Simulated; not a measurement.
MnS (nearly rock salt, R-3m) at seven volumes, PBEsol (plane waves, PAW), shape and atoms relaxed at each. One row is withheld.

| V (Å³/atom) | P (GPa) |
|---|---|
| 14.486 | 8.89 |
| 14.964 | ? |
| 15.441 | 2.69 |
| 15.919 | 0.01 |
| 16.397 | -2.35 |
| 16.874 | -4.42 |
| 17.352 | -6.22 |

Task: Fit the shown pressures and predict the withheld one.

Result: P = (3/2)B₀(x^(7/2) − x^(5/2))[1 + (3/4)(B′ − 4)(x − 1)] with x = (V₀/V)^(2/3). Least squares on the six rows gives V₀ = 15.923 Å³/atom, B₀ = 82.4 GPa, B′ = 2.87. At V = 14.964, x = 1.0423 and P = 5.59 GPa. The run itself gave 5.71 GPa.

The cell lies within 0.08 Å of space group Fm-3m (rock salt), so the lower symmetry may be a remainder of the relaxation or due to the spin order. Symmetry was held in the PBEsol relaxation, as lowered by the spin order; of distortions, only those at the zone centre were tested. Spin order of the final state: antiferromagnetic, chosen from 3 collinear starts compared on coarse meshes (ties went to the first, and starts can fall back to one state), not a proven ground state. No Hubbard U is applied.

Potentials: the later of the program's two PAW sets.
